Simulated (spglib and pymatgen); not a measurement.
Space group P6₃mc (No. 186); a = b = 4.590 Å, c = 7.438 Å, α = β = 90.00°, γ = 120.00°

```csv
atom,site,symmetry,x,y,z
Mg,2b,3m.,0.6667,0.3333,0.4960
Te,2b,3m.,0.3333,0.6667,0.3740
```

The cell is strained by +3 % along [001]; perpendicular directions and fractional coordinates are kept.

Problem. Give the symmetry of the changed crystal and its independent sites.

Solution. Hexagonal, point group 6mm (order 12, from 12), Pearson symbol hP4. (No energy is implied.) Sites in one of the equivalent settings:

Space group P6₃mc (No. 186); a = 4.590 Å, b = 4.590 Å, c = 7.661 Å, α = 90.00°, β = 90.00°, γ = 120.00°

```json
[
 {"atom": "Mg", "site": "2b", "symmetry": "3m.", "x": "0.6667", "y": "0.3333", "z": "0.4960"},
 {"atom": "Te", "site": "2b", "symmetry": "3m.", "x": "0.3333", "y": "0.6667", "z": "0.3740"}
]
```

The structure is the DFT-relaxed one (GGA, GGA+U or r2SCAN) of Materials Project entry mp-1039. By spglib and pymatgen, symprec 0.01 Å.
